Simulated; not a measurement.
# HfMgO: balancing the decomposition

Level of theory: DFT PBE, scalar-relativistic, plane waves, PAW. Settings: cutoff 420 eV, Γ-centred meshes spaced at most about 0.3 Å⁻¹, and about 0.25 Å⁻¹ or finer for metals (2π included), Gaussian smearing. No spin polarisation.

Formation energies are uncorrected and refer to the elements' standard structures at the same level (O₂ as a molecule).

All energies are static (0 K, no zero-point motion). These runs have no spin–orbit coupling, which can matter for Hf.

A trial structure of HfMgO (reached from: CaGaN type (P4/nmm); relaxed: space group P4/nmm (No. 129), a = 3.067 Å, c = 10.269 Å) has a formation energy of -1.490 eV/atom. At its composition the lowest mixture among the elements and 4 reference phases computed alike (others may be missing) consists of these:

| phase | source | ΔE_f (eV/atom) |
| --- | --- | --- |
| Hf (solid) | element | -0.001 |
| MgO (Fm-3m) | Materials Project | -2.685 |

The lowest database cell of Hf (-0.001) lies slightly below the reference, hence the non-zero entry.

Question: Write the balanced decomposition and find its energy per atom, per formula unit and per mole of formula units.

Answer: Balancing Hf, Mg and O gives HfMgO → Hf + MgO. The left side holds 3 atoms, and the products take 1/3 (Hf) and 2/3 (MgO) of them. The mixture therefore lies at 1/3 × (-0.001) + 2/3 × (-2.685) = -1.790 eV/atom. The reaction energy is -1.790 − (-1.490) = -0.300 eV/atom. Times 3 atoms that is -0.900 eV per HfMgO, and times 96.485 it is -87 kJ per mole of HfMgO. Decomposition is downhill, so the trial structure is unstable against this mixture.
